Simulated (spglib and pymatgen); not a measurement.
Space group P6₃/mmc (No. 194); a = b = 3.8726 Å, c = 4.9162 Å, α = β = 90.00°, γ = 120.00°

| atom | site | symmetry | x | y | z |
|---|---|---|---|---|---|
| Si | 2d | -6m2 | 0.6667 | 0.3333 | 0.2500 |
| Ni | 2c | -6m2 | 0.3333 | 0.6667 | 0.2500 |
| Ni | 2a | -3m. | 0.0000 | 0.0000 | 0.0000 |

Q: Expand the sites to the full conventional cell.

A: 6 atoms, in fractional coordinates:

```csv
atom,x,y,z
Si,0.3333,0.6667,0.7500
Si,0.6667,0.3333,0.2500
Ni,0.3333,0.6667,0.2500
Ni,0.6667,0.3333,0.7500
Ni,0.0000,0.0000,0.0000
Ni,0.0000,0.0000,0.5000
```

Coordinates from mp-507 of the Materials Project (computed, not measured). (spglib and pymatgen; tolerance 0.01 Å.)
